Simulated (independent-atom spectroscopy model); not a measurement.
Microprobe k-ratios of LiH₄IO₂

Material: LiH₄IO₂, density 2.672 g/cm³ (from a cell in the Crystallography Open Database). k-ratios are calculated against notional pure-element standards by Monte Carlo with 8000 tracks; absorption is included, secondary fluorescence is not, and H to Be give no line. Absorption of lines under 1 keV comes from tables that are poor there, so their k-ratios are uncertain by tens of per cent; lines near an edge of the matrix are ill-defined too.

Beam 15 keV at normal incidence, take-off angle 52.5°.

```
line  mass share (%)  k-ratio  k / mass fraction  escaping fraction  mean depth (nm)
I Lα            74.7    0.645               0.86               0.95              520
O Kα            18.8    0.185               0.98               0.58              610
```

Run: 0.66 s of CPU time on 1 thread of Intel(R) Xeon(R) Processor @ 2.60GHz (shared host), peak memory 0.87 GiB. The time includes the standards where they had not yet been cached.
